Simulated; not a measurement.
Values for one crystal, relaxed and computed with PBEsol (plane waves, PAW); other levels are named.

| Property | Result |
|---|---|
| Volume per atom | 18.95 Å³ |
| Electronic character | metallic (no gap) |
| Formation energy from the elements (no fitted shifts) | -0.81 eV/atom |
| Pressure derivative B′ | 3.5 |
| Bulk modulus (Birch–Murnaghan fit) | 136 GPa |
| Density of states at the Fermi level | 0.47 states/eV per atom (mean over ±0.08 eV) |

Question: Which compound is it?
(A) SrRuO3, cubic perovskite
(B) Sc4N3O, Pm-3m (Sc on 3c, Sc on 1a, O on 1b, N on 3d)
(C) LaNiO3, R-3c (La on 6a, Ni on 6b, O on 18e)
(D) Hf6O, P-31m (Hf on 6k, O on 1a)

Answer: D, Hf6O, P-31m (Hf on 6k, O on 1a)

The start of the workflow was typed in or built on a structure type; neither database checked (COD, Materials Project) lists it. Its standing as an ambient phase is unchecked. The PBEsol relaxation kept the symmetry of its start; its stability against distortions is not shown here. No spin polarisation was allowed. The references are the lowest solids computed at this level, not always the standard phases (solids in place of the gases). Spin–orbit coupling is left out wherever it is not named.

Potentials: the earlier of the program's two PAW sets. The files were generated under PBE; for other functionals the program regenerates the frozen cores, and for LDA and PBEsol the local potential too.
